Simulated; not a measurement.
A run. Input:

Input:
```yaml
crystal:
  lattice:
    - [0.0, 2.7168325525, 2.7168325525]
    - [2.7168325525, 0.0, 2.7168325525]
    - [2.7168325525, 2.7168325525, 0.0]
  atoms:
    - { symbol: Al, position: [0.0, 0.0, 0.0] }
    - { symbol: P, position: [0.75, 0.75, 0.75] }
kpoints:
  mp_grid: { grid: [9, 9, 9] }
basis: { xc_grid: 2 }
hamiltonian:
  xc: lda
  pseudopotentials: { paw: { folder: ./paw }, kind: paw }
scf:
  occupations: { method: gaussian, width: 0.01 }
relax:
  f_tol: 0.002
  max_steps: 60
  cell: { stress_tol: 0.008 }
output: { eigenvalues: true }
```

Output (shortened):

```
Pseudopotential: Al, paw, valence charge 3
Pseudopotential: P, paw, valence charge 5
Functional definition: SPW92
Crystal: 2 atoms, lattice volume = 40.107 Å³
Basis set: ecut = 420 eV, 749 PW (Γ), exchange–correlation on 54×54×54 points (8 copies of the dense FFT grid, shifted against one another)
Bands: 8, of which v1, the nominal top of the filled ones, is band 4 counted from 1 (3 counted from 0)
Symmetry: 24 space group operations
Space group: F-43m (ITA 216), of the structure as read, at distance tolerance 3.4e-5 Å
k-points: 35 of 729 (time reversal used)
SCF iter   1: F=—  HF=-1240.425776 eV  |F-HF|=—  |Δ(HF+E_count)|=         —  Δρ=4.53e-2  dr2=1.07e0  ethr=3.10e-3  ⟨swp⟩=6.4  Hψ=2774  notcnv=0
preconditioner: auto → none
SCF iter   2: F=—  HF=-1240.073053 eV  |F-HF|=—  |Δ(HF+E_count)|=   3.53e-1  Δρ=1.80e-2  dr2=9.10e-2  ethr=3.10e-3  ⟨swp⟩=3.3  Hψ=901  notcnv=0
SCF iter   3: F=—  HF=-1240.044312 eV  |F-HF|=—  |Δ(HF+E_count)|=   2.87e-2  Δρ=5.94e-3  dr2=1.10e-2  ethr=1.14e-3  ⟨swp⟩=2.1  Hψ=423  notcnv=0
SCF iter   4: F=—  HF=-1240.040883 eV  |F-HF|=—  |Δ(HF+E_count)|=   3.43e-3  Δρ=5.18e-4  dr2=1.10e-4  ethr=1.38e-4  ⟨swp⟩=3.0  Hψ=463  notcnv=0
SCF iter   5: F=—  HF=-1240.040860 eV  |F-HF|=—  |Δ(HF+E_count)|=   2.21e-5  Δρ=4.60e-5  dr2=8.32e-7  ethr=1.38e-6  ⟨swp⟩=2.5  Hψ=548  notcnv=0
SCF iter   6: F=—  HF=-1240.040858 eV  |F-HF|=—  |Δ(HF+E_count)|=   2.18e-6  Δρ=1.52e-5  dr2=7.49e-8  ethr=1.25e-9  ⟨swp⟩=7.8  Hψ=1820  notcnv=0
SCF iter   7: F=-1240.040858 eV  HF=-1240.040858 eV  |F-HF|=3.14e-10  |Δ(HF+E_count)|=   2.49e-8  Δρ=1.23e-6  dr2=6.39e-10  ethr=9.36e-10  ⟨swp⟩=2.8  Hψ=1025  notcnv=0
SCF 1 converged in 7 iterations: F = -1240.040858 eV  dr2 = 6.39e-10
relax step   1: F+E_penalty+E_count = -1240.04085817 eV  Δ(F+E_penalty+E_count) = +0.000e0 eV  max|allowed force component| = 1.527e-16 eV/Å  Δτ_max = 0.0000 Å  P = +0.010 GPa  Ω = 40.107 Å³  (7 SCF iters, dr2 threshold 1.00e-7 eV, accepted)
Crystal: 2 atoms, lattice volume = 40.110 Å³
iter 1 solved again at ethr=2.42e-10 eV; its pass at ethr=3.10e-3 eV (dr2=1.93e-8 eV) is discarded
SCF iter   1: F=—  HF=-1240.040858 eV  |F-HF|=—  |Δ(HF+E_count)|=         —  Δρ=5.59e-6  dr2=1.95e-8  ethr=2.42e-10  ⟨swp⟩=2.5  Hψ=2658  notcnv=0
preconditioner: auto → none
SCF iter   2: F=—  HF=-1240.040858 eV  |F-HF|=—  |Δ(HF+E_count)|=   7.67e-9  Δρ=1.81e-6  dr2=1.50e-9  ethr=2.42e-10  ⟨swp⟩=2.1  Hψ=420  notcnv=0
SCF iter   3: F=-1240.040858 eV  HF=-1240.040858 eV  |F-HF|=6.55e-11  |Δ(HF+E_count)|=  7.34e-10  Δρ=4.01e-7  dr2=8.97e-11  ethr=3.05e-12  ⟨swp⟩=5.1  Hψ=959  notcnv=0
SCF 2 converged in 3 iterations: F = -1240.040858 eV  dr2 = 8.97e-11
relax step   2: F+E_penalty+E_count = -1240.04085796 eV  Δ(F+E_penalty+E_count) = +2.092e-7 eV  max|allowed force component| = 7.170e-17 eV/Å  Δτ_max = 0.0000 Å  P = +0.003 GPa  Ω = 40.110 Å³  energy of the carried Pulay correction = -3.338e-7 eV  (3 SCF …
Crystal: 2 atoms, lattice volume = 40.110 Å³
iter 1 solved again at ethr=4.19e-7 eV; its pass at ethr=3.10e-3 eV (dr2=3.35e-5 eV) is discarded
SCF iter   1: F=—  HF=-1240.040858 eV  |F-HF|=—  |Δ(HF+E_count)|=         —  Δρ=1.60e-6  dr2=6.64e-10  ethr=4.19e-7  ⟨swp⟩=3.3  Hψ=3750  notcnv=0
preconditioner: auto → none
SCF iter   2: F=—  HF=-1240.040858 eV  |F-HF|=—  |Δ(HF+E_count)|=   1.69e-7  Δρ=6.59e-7  dr2=9.16e-11  ethr=8.29e-12  ⟨swp⟩=4.1  Hψ=619  notcnv=0
SCF iter   3: F=—  HF=-1240.040858 eV  |F-HF|=—  |Δ(HF+E_count)|=  1.59e-11  Δρ=3.98e-7  dr2=3.10e-11  ethr=1.14e-12  ⟨swp⟩=1.1  Hψ=285  notcnv=0
SCF iter   4: F=—  HF=-1240.040858 eV  |F-HF|=—  |Δ(HF+E_count)|=  6.37e-12  Δρ=6.36e-8  dr2=1.08e-12  ethr=3.87e-13 (applied; sched 1.00e-12)  ⟨swp⟩=2.0  Hψ=404  notcnv=0
SCF iter   5: F=-1240.040858 eV  HF=-1240.040858 eV  |F-HF|=0.00e0  |Δ(HF+E_count)|=  4.55e-13  Δρ=3.39e-8  dr2=2.52e-13  ethr=1.00e-12  ⟨swp⟩=5.5  Hψ=1171  notcnv=0
SCF 3 converged in 5 iterations: F = -1240.040858 eV  dr2 = 2.52e-13
relax step   3: F+E_penalty+E_count = -1240.04085796 eV  Δ(F+E_penalty+E_count) = -1.842e-11 eV  max|allowed force component| = 6.708e-17 eV/Å  Δτ_max = 0.0000 Å  P = +0.003 GPa  Ω = 40.110 Å³  stress off target by 2.61e-3 GPa  SCF on the basis re-selected at …
basis re-selected at this cell: Δ(F+E_penalty+E_count) = -1.842e-11 eV, ΔP =  0.000 GPa vs the last step
the relaxation is at rest under the 24 symmetry operations that the run kept from its start: a minimum is not shown …
SCF converged after 5 iterations
Stability not checked: this state was not tested for a lower state beside it, because too few of the mixer's solves of this state at the end of the SCF gave a …
Free energy (F): -1240.040858 eV
Harris-Foulkes:  -1240.040858 eV  (|F-HF|=0.00e0)
Internal energy: -1240.040858 eV  (E = F + TS)
E sigma→0 (E₀):  -1240.040858 eV
Fermi energy:    5.742494 eV
--- Per-component energies (eV) ---
  E_band       = 3.986434
  E_kinetic    = 92.573381
  E_local      = -78.911392  (includes V_loc(G=0)·N_el)
  E_nonlocal   = 44.636204
  E_hartree    = 24.616206
  E_xc         = -110.042682
  E_vxc        = -91.314293  (∫ρ·V_xc dr)
  E_paw        = -974.659849  (= ΣΔE_a)
  E_vpaw       = -12.229875  (= ΣTr[D̂ρ^β])
  E_aug_tail   = -0.000004  (compensation charges beyond the density's cutoff)
  E_ewald      = -238.425790
  E_core_change = 0.173068  (= ΣΔE_core)
  E_smearing   =  0.000000  (= −TS)
  E_closure    = 0.000000  (closes the sum)
  Σ components = -1240.040858   (vs F -1240.040858, Δ=0.00e0)
  [band-id]    e_kinetic+e_local+e_nonlocal+2·e_hartree+e_vxc+e_vpaw+e_augmentation_tail = 3.986432   (vs E_band 3.986434, Δ=-1.60e-6)
--- Forces (eV/Å), atoms counted from 1 ---
  atom   1  Al     0.00000000     0.00000000     0.00000000
  atom   2  P      0.00000000     0.00000000     0.00000000
  max |Σ_I F_I| component: 6.48e-17 eV/Å
--- Stress (GPa, compression-positive) ---
        0.002605       0.000000       0.000000
        0.000000       0.002605       0.000000
        0.000000       0.000000       0.002605
  P = ⅓ Tr σ = 0.0026 GPa (0.026 kbar)
--- Band table (eV; the first three rows and the last of 35) ---
  k-point 0: bands = ["-6.5967", "4.9927", "4.9927", "4.9927", "8.2188", "9.4875", "9.4875", "9.4875"]
  k-point 1: bands = ["-6.4574", "3.9514", "4.8702", "4.8702", "8.6329", "9.7226", "9.7226", "9.8641"]
  k-point 2: bands = ["-6.0581", "2.1912", "4.6091", "4.6091", "8.3365", "10.0588", "10.0588", "11.4446"]
  k-point 34: bands = ["-4.2048", "0.0118", "1.6862", "2.3822", "9.0532", "10.3876", "10.8066", "12.4178"]
--- Relaxed structure (2 steps of the walk, 2 accepted, 1 SCFs on fresh bases) ---
  F+E_penalty+E_count = -1240.04085796 eV   max|allowed force component| = 6.708e-17 eV/Å   (the final SCF, on the basis selected at the relaxed cell)
  cell:  # Å, volume = 40.1101 Å³
    - [0.0, 2.716905133970273, 2.716905133970273]
    - [2.716905133970273, 0.0, 2.716905133970273]
    - [2.716905133970273, 2.716905133970273, 0.0]
  atoms:
    - { symbol: Al, position: [0.0, 0.0, 0.0] }
    - { symbol: P, position: [0.75, 0.75, 0.75] }
```

Cost: roughly 3 core-seconds on shared cores.

Symmetry was held in the LDA relaxation.

Potentials: the earlier of the program's two PAW sets. The files were generated under PBE; for other functionals the program regenerates the frozen cores, and for LDA and PBEsol the local potential too.

The program is a plane-wave DFT code.
